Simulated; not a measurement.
CrAuS2:
```xyz
4
Lattice="1.7692 1.0215 7.1122 -1.7692 1.0215 7.1122 0.0000 -2.0429 7.1122" Properties=species:S:1:pos:R:3 pbc="T T T"
Au     0.0000     0.0000     0.0000
Cr     0.0000     0.0000    10.6683
S      0.0000     0.0000     2.2973
S      0.0000     0.0000    19.0393
```
The run is spin-polarised, in the one order tried: ferromagnetic.

Relaxed with r²SCAN. Signs of the starting moments, in the order of the atoms: 0 + 0 0.

Q: Give charges and volumes of the independent atoms from Bader basins, plane-wave PAW r²SCAN.

A: 

```tsv
atom	Bader charge (e)	Bader volume (Å³)
Au1	+0.18	25.6
Cr2	+1.41	9.6
S3	-0.80	21.0
```

Space group R-3m. The workflow started from an entry of the Crystallography Open Database (COD); the relaxed space group is not among those it files for this formula. COD files the formula under space group No. 160. Whether this cell is the stable phase at ambient conditions was not checked. Symmetry was held in the r²SCAN relaxation; its stability against distortions is not shown here. The final state is ferromagnetic, the only order run, not a proven ground state. The cell computed holds one magnetic atom, so no antiferromagnetic order was within reach. Other orbital occupations within this spin state were not tried. No Hubbard U is applied. Scalar-relativistic: spin–orbit coupling is off unless named, which matters more the heavier the elements.

Potentials: the later of the program's two PAW sets.
